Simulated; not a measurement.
A starting guess for YTaN₃:

```xyz
5
Lattice="4.0600 0.0000 0.0000 0.0000 4.0600 0.0000 0.0000 0.0000 4.0600" Properties=species:S:1:pos:R:3 pbc="T T T"
Y      0.0000     0.0000     0.0000
Ta     2.0300     2.0300     2.0300
N      2.0300     2.0300     0.0000
N      2.0300     0.0000     2.0300
N      0.0000     2.0300     2.0300
```

**Question.** What pressure does r²SCAN in a plane-wave PAW code find here?

**Answer.** -4.8 GPa.

**Question.** Cell and atoms are relaxed under the start's symmetry. What changes?

**Answer.** The volume shrinks by 2.3 % and the energy changes by -5 meV/atom; space group Pm-3m. Structure at the end of this first relaxation, on a coarse k-mesh:
```xyz
5
Lattice="4.0292 0.0000 0.0000 0.0000 4.0292 0.0000 0.0000 0.0000 4.0292" Properties=species:S:1:pos:R:3 pbc="T T T"
Y      0.0000     0.0000     0.0000
Ta     2.0146     2.0146     2.0146
N      2.0146     2.0146     0.0000
N      2.0146     0.0000     2.0146
N      0.0000     2.0146     2.0146
```

The start of the workflow was typed in or built on a structure type; neither database checked (COD, Materials Project) lists it. Whether it is the stable phase at ambient conditions was not checked. The r²SCAN relaxation kept the symmetry of its start; its stability against distortions is not shown here. No spin polarisation was allowed. Scalar-relativistic: spin–orbit coupling is off unless named, which matters more the heavier the elements.

Potentials: the earlier of the program's two PAW sets. The files were generated under PBE; for other functionals the program regenerates the frozen cores, and for LDA and PBEsol the local potential too.
